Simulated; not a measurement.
An input:

Input:
```yaml
crystal:
  lattice:
    - [3.7847727703, 0.0, 0.0]
    - [0.0, 3.7847727703, 0.0]
    - [0.0, 0.0, 9.212640572]
  atoms:
    - { symbol: Zr, position: [0.0, 0.5, 0.7624291989] }
    - { symbol: Zr, position: [0.5, 0.0, 0.2375708011] }
    - { symbol: Cu, position: [0.5, 0.5, 0.5] }
    - { symbol: Cu, position: [0.0, 0.0, 0.5] }
    - { symbol: Ge, position: [0.5, 0.5, 0.0] }
    - { symbol: Ge, position: [0.0, 0.0, 0.0] }
    - { symbol: Ge, position: [0.0, 0.5, 0.3288560646] }
    - { symbol: Ge, position: [0.5, 0.0, 0.6711439354] }
kpoints:
  mp_grid: { grid: [11, 11, 5] }
  band_path:
    path:
      - [[0.0, 0.0, 0.0], [0.0, 0.5, 0.0], [0.5, 0.5, 0.0], [0.0, 0.0, 0.0], [0.0, 0.0, 0.5], [0.0, 0.5, 0.5], [0.5, 0.5, 0.5], [0.0, 0.0, 0.5]]  # Γ-X-M-Γ-Z-R-A-Z
      - [[0.0, 0.5, 0.0], [0.0, 0.5, 0.5]]  # X-R
      - [[0.5, 0.5, 0.0], [0.5, 0.5, 0.5]]  # M-A
    npoints: 12
hamiltonian:
  xc: r2scan
  pseudopotentials: { paw: { folder: ./paw }, kind: paw }
scf:
  n_extra_bands: 16
  convergence: { dr2_threshold: 0.0000000001 }
  occupations: { method: gaussian, width: 0.05 }
checkpoint: { write: metal.run }
output:
  forces: true
  stress: true
  eigenvalues: true
  cutoff_correction: 700 eV
  dos:
    e_range: [-15.0, 12.0]
    de: 0.05
    nscf_kmesh: { grid: [16, 16, 7] }
    projected: { site_lists: { cell: [Cu, Ge, Zr] } }
```

How many symmetry operations and irreducible k-points will the run report?

16 operations, 63 of 605 k-points.

With a cutoff of 500 eV, how many plane waves at Γ?

3313.

It took roughly 5 core-minutes on shared server cores.

Space group P4/nmm. The workflow started from a Materials Project entry (that database holds measured and hypothetical structures alike); the Crystallography Open Database copy checked does not list it. Whether it is the stable phase at ambient conditions was not checked. The r²SCAN relaxation kept the symmetry of its start; its stability against distortions is not shown here. No spin polarisation was allowed.

Potentials: the earlier of the program's two PAW sets. The files were generated under PBE; for other functionals the program regenerates the frozen cores, and for LDA and PBEsol the local potential too.

The program is a plane-wave DFT code.
